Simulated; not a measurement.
# rocksalt-structured CmC

Computed with an electronic-structure code (plane waves, PAW, 500 eV cutoff): r²SCAN, scalar-relativistic, collinear spin, 12×12×12 k-mesh, Gaussian smearing of 0.05 eV; PAW files: the program's generated set soft_2.

```
CELL_PARAMETERS angstrom
0.00000 2.56469 2.56469
2.56469 0.00000 2.56469
2.56469 2.56469 0.00000
ATOMIC_POSITIONS crystal
Cm 0.50000 0.50000 0.50000
C 0.00000 0.00000 0.00000
```

The start was a prototype's sites filled with these elements, not a measured cell.

Magnetic state: ferromagnetic, site spin moments Cm 6.33; C -0.68 μB.

The run above is the reference. The same cell was run again with other input settings; several of them aren't fit for production, so the rows show the settings' effect and aren't properties of the material.

```tsv
keys changed	outcome	ΔE (meV/atom)	P (GPa)	gap on the mesh (eV)	cell moment (μB)	largest force component (eV/Å)	SCF iterations	rough core-seconds	new warnings
none (reference)	converged	0.0	0.0	metal	6.04	0.000	–	–	–
basis.ecutwfc: 500 → "58.8 Ry"	converged	-2.9	0.0	metal	6.04	0.000	17	50	given moment on shells
scf.mixing.algorithm: "anderson"; scf.mixing.beta: 0.7; scf.occupations.width: 0.05 → null; scf.occupations.method: "gaussian" → "tetrahedron_uncorrected"	converged	11.8	0.3	metal	6.02	0.000	13	21	band table not solved further
scf.eigensolver.kind: "davidson"; basis.precision: "f64"; hamiltonian.dispersion: "d3bjatm"	converged	–	-1.7	metal	6.04	0.000	18	28	given moment on shells
scf.mixing.preconditioner: "resta"; scf.occupations.method: "gaussian" → "fermi_dirac"; scf.occupations.width: 0.05 → 0.001	converged	0.1	-0.2	metal	6.06	0.000	19	26	given moment on shells
accuracy: "low"	converged	0.0	0.0	metal	6.04	0.000	17	23	given moment on shells
accuracy: "medium"	converged	0.0	0.0	metal	6.04	0.000	17	24	given moment on shells
```

These changes also left energy (to 0.1 meV/atom), pressure, gap, moment and forces as in the reference: scf.initial_density.chi_scale: 0.0 | accuracy: "low"; basis.ecutrho_ratio: 4 → 9.

ΔE is the energy with the smearing extrapolated to zero. It is left out where the change alters the Hamiltonian or the spin treatment. The varied runs start from atomic densities (corrected by the program's trained start where that serves), with the default search for lower states unless a row changes it, while the reference went on from a saved state, so a magnet may end in another state whatever the setting.

(1) What happens with these changes: hamiltonian.xc: "r2scan" → "pbesol"?

Answer:

(1) outcome converged, P (GPa) -8.3, gap on the mesh (eV) metal, cell moment (μB) 6.15, largest force component (eV/Å) 0.000, SCF iterations 11, rough core-seconds 13, new warnings given moment on shells.

The pair part of a dispersion correction pulls inward (a three-body part mostly pushes out), and in metals and ionic crystals with large ions it often overbinds.

Of the reference: Without a U the 5f levels of Cm lie too near the Fermi level, so their share of the states there, and what hangs on it, is overstated. Spin–orbit coupling, which matters for such heavy elements, is left out. The run wasn't fully tested for a lower electronic state. Site moments are of spin, integrated over atomic spheres.

Hardware used for the timed runs behind this: 2 threads of Arm Neoverse V1. The hosts were shared, and the program was a development build.
